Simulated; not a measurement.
ScS (rock salt, Fm-3m) under volume change, PBE (plane waves, PAW), scaled uniformly.

| V (Å³/atom) | E − E(relaxed) (meV/atom) | P (GPa) |
|---|---|---|
| 16.155 | 52.8 | 11.49 |
| 16.687 | 22.2 | 7.04 |
| 17.220 | 5.3 | 3.25 |
| 17.753 | 0.0 | 0.01 |
| 18.285 | 4.7 | -2.75 |
| 18.818 | 17.8 | -5.11 |
| 19.350 | 38.2 | -7.12 |

**Question.** What does a third-order Birch–Murnaghan fit give for V₀, B₀ and B′?

**Answer.** V₀ = 17.75 Å³/atom, B₀ = 99.4 GPa, B′ = 4.3.

The workflow started from an entry of the Crystallography Open Database (COD). Its standing as an ambient phase is unchecked. The cell was relaxed with PBE under the symmetry of its start; whether a distortion lowers the energy is not shown. No spin polarisation was allowed.

Potentials: the later of the program's two PAW sets.
